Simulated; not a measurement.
## A run on In3Sb that went wrong

The input below was meant for crystalline In3Sb, with r2SCAN, plane waves and PAW.

```yaml
crystal:
  lattice:
    - [4.836962, 0.0, 0.0]
    - [0.0, 4.836962, 0.0]
    - [0.0, 0.0, 4.836962]
  atoms:
    - { symbol: In, position: [0.4694231943, 0.5165269644, 0.0089933917] }
    - { symbol: In, position: [0.507011649, -0.0226576463, 0.4560337933] }
    - { symbol: In, position: [-0.0284791342, 0.5152556795, 0.509979342] }
    - { symbol: Sb, position: [0.0243589642, -0.0034876697, 0.0041624524] }
basis:
  ecutwfc: 500
kpoints:
  mp_grid: { grid: [4, 4, 4] }
hamiltonian:
  xc: r2scan
scf:
  occupations: { method: gaussian, width: 0.1 }
output:
  forces: true
  stress: true
  eigenvalues: true
relax:
  adjacent_minimum: "off"
  f_tol: 0.005
  max_steps: 3
  cell: { stress_tol: 0.05 }
```

Command:

```bash
dft run input.yaml --threads 1 --pin off --max-ram 2560MiB --backend cpu --events-out ev --progress --plain --runs-dir out
```

Output, shortened (HF is the Harris–Foulkes energy, dr2 the density residual in eV):

```text
SCF iter   1: HF=-23334.254396 eV  Δρ=7.03e-3  dr2=3.42e-2  dr2_τ=2.44e-3
SCF iter   2: HF=-23334.263741 eV  Δρ=3.03e-3  dr2=8.48e-3  dr2_τ=2.81e-4
SCF iter   3: HF=-23334.263982 eV  Δρ=8.64e-4  dr2=1.16e-3  dr2_τ=1.89e-5
SCF iter   4: HF=-23334.264308 eV  Δρ=2.55e-4  dr2=8.30e-5  dr2_τ=1.20e-6
   ...
SCF 1 converged in 7 iterations: F = -23334.264370 eV  dr2 = 7.32e-8
relax step   1: F+E_penalty+E_count = -23334.26436956 eV  Δ(F+E_penalty+E_count) = +0.000e0 eV  max|allowed force component| = 2.886e-1 eV/Å  Δτ_max = 0.0000 Å  P = -0.714 GPa  Ω = 113.167 Å³  (7 SCF iters, dr2 threshold 1.00e-7 eV, accepted)
Crystal: 4 atoms, lattice volume = 110.555 Å³
Basis set: ecut = 500 eV, 2819 PW (Γ), exchange–correlation on 144×144×144 points (64 copies of the dense FFT grid, shifted against one another)
Initial density: handed on by an earlier stage of this run
SCF 2 converged in 8 iterations: F = -23334.328329 eV  dr2 = 9.16e-8
relax step   2: F+E_penalty+E_count = -23334.32832938 eV  Δ(F+E_penalty+E_count) = -6.396e-2 eV  max|allowed force component| = 1.324e-1 eV/Å  Δτ_max = 0.0720 Å  P = -0.584 GPa  Ω = 110.555 Å³  energy of the carried Pulay correction = +2.675e-4 eV  (8 SCF iters, dr2 threshold 4.00e-7 eV, accepted)
Crystal: 4 atoms, lattice volume = 103.679 Å³
Basis set: ecut = 500 eV, 2629 PW (Γ), exchange–correlation on 144×144×144 points (64 copies of the dense FFT grid, shifted against one another)
SCF iter  10: HF=-23334.312441 eV  Δρ=5.95e-7  dr2=4.37e-10  dr2_τ=2.31e-11
SCF iter  11: HF=-23334.312441 eV  Δρ=1.89e-7  dr2=4.71e-11  dr2_τ=3.10e-12
SCF iter  12: F=-23334.312441 eV  HF=-23334.312441 eV  Δρ=7.17e-8  dr2=6.23e-12  dr2_τ=3.45e-13
SCF 3 converged in 12 iterations: F = -23334.312441 eV  dr2 = 6.23e-12
relax step   3: F+E_penalty+E_count = -23334.31244125 eV  Δ(F+E_penalty+E_count) = +1.589e-2 eV  max|allowed force component| = 2.739e-1 eV/Å  Δτ_max = 0.1469 Å  P = +2.498 GPa  Ω = 103.679 Å³  energy of the carried Pulay correction = +1.003e-3 eV  (12 SCF iters, rejected (line search))
Step failed. What follows is not a result of the run: it is the report of the last solve that finished, which converged after 12 SCF iterations.
Free energy (F): -23334.312441 eV
E sigma→0 (E₀):  -23334.307509 eV
Entropy (-TS):   -0.009864 eV (-2.466 meV/atom)
Fermi energy:    10.949872 eV
--- Forces (eV/Å), atoms counted from 1 ---
  atom   1  In    -0.03272146     0.26434154     0.26810729
  atom   2  In    -0.05128200    -0.27385937    -0.06615034
  atom   3  In     0.13193214     0.18869742    -0.21904797
  atom   4  Sb    -0.04792807    -0.17917930     0.01709050
--- Stress (GPa, compression-positive) ---
        2.856996       1.189393      -1.164119
        1.189393       1.736409       0.128106
       -1.164119       0.128106       2.847348
  P = ⅓ Tr σ = 2.4803 GPa (24.803 kbar)
```

Problem. What is wrong, and how is it cured?

Solution. The fault is a relaxation cut at too few steps. Forces or stress still stood over their tolerances at the last step allowed. The cure is more steps.

Mended input, as a difference:

```diff
 relax:
-  max_steps: 3
+  max_steps: 100
```

With the mended input the run converges and gives a pressure of 0.00 GPa, a largest force of 0.004 eV/Å, no gap.

The mended run took 6.6 min on 1 thread of Oxide Virtual Turin-like Processor (Zen 5), on a shared host, peak memory 0.66 GiB.